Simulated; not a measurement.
NbAg (rock salt, Fm-3m), the unnamed program at the PBEsol level (PAW), all energies at zero smearing, with the estimated change up to a 700 eV cutoff added, with one set of potentials and settings (totals compare only within such a set). Cell of 2 atoms (1 Ag, 1 Nb): -12015.402 eV.

```tsv
element	reference phase	E (eV/atom)
Ag	P6_3/mmc, 4 atoms in the cell	-7522.3024
Nb	Im-3m, 1 atoms in the cell	-4495.4840
```

Formation energy per atom, worked out: (-12015.402 − 1×(-7522.3024) − 1×(-4495.4840))/2 = 1.192 eV/atom (115 kJ per mol of atoms), at 0 K, without zero-point energy or fitted corrections.

The start of the workflow was typed in or built on a structure type; neither database checked (COD, Materials Project) lists it. Whether it is the stable phase at ambient conditions was not checked. Symmetry was held in the PBEsol relaxation. At this level the phase is mechanically unstable. No spin polarisation was allowed. Its formation energy is positive at this level, so the cell may be metastable or incomplete. The references are the lowest solids computed at this level, not always the standard phases.

Potentials: the earlier of the program's two PAW sets. The files were generated under PBE; for other functionals the program regenerates the frozen cores, and for LDA and PBEsol the local potential too.
